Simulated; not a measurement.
One stationary structure of GaAs. Space group P6₃mc (No. 186), AFLOW prototype AB_hP8_186_ab_ab (B5, as in SiC). Method: PBE (plane waves to 420 eV, PAW, scalar-relativistic).

```cif
data_As4Ga4
_chemical_formula_sum 'Ga4 As4'
_space_group_name_H-M_alt 'P63mc'
_space_group_IT_number 186
_space_group_name_Hall 'P 6c -2c'
_cell_length_a 4.05539
_cell_length_b 4.05539
_cell_length_c 13.31001
_cell_angle_alpha 90.000
_cell_angle_beta 90.000
_cell_angle_gamma 120.000
loop_
_atom_site_label
_atom_site_type_symbol
_atom_site_symmetry_multiplicity
_atom_site_Wyckoff_symbol
_atom_site_fract_x
_atom_site_fract_y
_atom_site_fract_z
_atom_site_occupancy
Ga1 Ga 2 a 0.00000 0.00000 0.49977 1
Ga2 Ga 2 b 0.33333 0.66667 0.25028 1
As1 As 2 a 0.00000 0.00000 0.31318 1
As2 As 2 b 0.33333 0.66667 0.06240 1
```

| Item | Value |
|---|---|
| Volume per atom | 23.70 Å³ |
| Shortest distances | As–Ga 2.48 Å |
| k-mesh | 9×9×3 |

No spin polarisation in the result.

The run could not lose the symmetry of its start.

The first start was generated by placing the elements on the sites of a structure type. Materials Project lists a structure of GaAs in the same space group, P6₃mc (No. 186); the sites were not compared with it, nor with measured phases. Known forms of GaAs include space group No. 216.
